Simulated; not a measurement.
Data:

EuTiS₂:
```xyz
4
Lattice="3.5601 0.0000 0.0000 -1.7801 3.0832 0.0000 0.0000 0.0000 6.7929" Properties=species:S:1:pos:R:3 pbc="T T T"
S      1.7801     1.0277     5.3616
Ti     0.0000     0.0000     0.0000
S      0.0000     2.0554     1.4314
Eu     0.0000     0.0000     3.3965
```
The run is spin-polarised.

This is the PBE+D3(BJ)-relaxed structure.

Task: All from PBE+D3(BJ) in a plane-wave PAW code, unless another level is named. Predict the magnetic order.

Result: ferromagnetic.

Task: And the Bader charges?

Result: S -1.33, Ti +1.50, Eu +1.16 e.

Space group P-3m1. The cell is a constructed one: a structure type filled with these elements; neither database checked (COD, Materials Project) lists it. Its standing as an ambient phase is unchecked. The PBE+D3(BJ) relaxation kept the symmetry of its start; whether a distortion lowers the energy is not shown. Magnetic state: ferromagnetic, chosen from 4 collinear starts compared on coarse meshes (ties went to the first, and starts can fall back to one state), not a proven ground state. Caveat: open 4f shells can settle in a state that is not the lowest. No Hubbard U is applied. Spin–orbit coupling is left out wherever it is not named.

Potentials: the later of the program's two PAW sets.
